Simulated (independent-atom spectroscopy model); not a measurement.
Model calculation of the specular X-ray reflectivity by Parratt recursion with Névot-Croce roughness and Henke factors; no beam divergence or background; θ is the grazing angle of incidence, not 2θ. Photon energy 6930.3 eV (λ = 1.7890 Å).

Task: A film of BN lies on Al₂O₃ (density 3.95 g/cm³, roughness 0.68 nm). What thickness, density and surface roughness give this curve?

(θ (°), log₁₀ R): (0.100, 0.00), (0.150, 0.00), (0.200, 0.00), (0.250, -0.01), (0.300, -0.08), (0.350, -0.55), (0.400, -1.41), (0.450, -3.02), (0.500, -2.00), (0.550, -1.93), (0.600, -2.30), (0.650, -3.42), (0.700, -3.29), (0.750, -2.73), (0.800, -2.76), (0.850, -3.20), (0.900, -4.74), (0.950, -3.69), (1.000, -3.30), (1.050, -3.38), (1.100, -3.86), (1.150, -5.16), (1.200, -4.09), (1.250, -3.79), (1.300, -3.88), (1.350, -4.38), (1.400, -5.26), (1.450, -4.47), (1.500, -4.22), (1.550, -4.33), (1.600, -4.82), (1.650, -5.40), (1.700, -4.83), (1.750, -4.62), (1.800, -4.74), (1.850, -5.18), (1.900, -5.57), (1.950, -5.16), (2.000, -4.99), (2.050, -5.12), (2.100, -5.50), (2.150, -5.76), (2.200, -5.48), (2.250, -5.35), (2.300, -5.47), (2.350, -5.79), (2.400, -5.97), (2.450, -5.78), (2.500, -5.69), (2.550, -5.80)

Result: The curve was made with thickness 20.5 nm, density 2.09 g/cm³ and roughness 0.38 nm. In a fit the fringe spacing fixes the thickness, the fringe contrast the density (the film is lighter than the substrate, whose critical angle can dominate), and the decay at high angle the roughness. Three successive clear minima on this grid, from 1.9° to 2.4°, give λ/(2Δsin θ) ≈ 21 nm without a refraction correction.
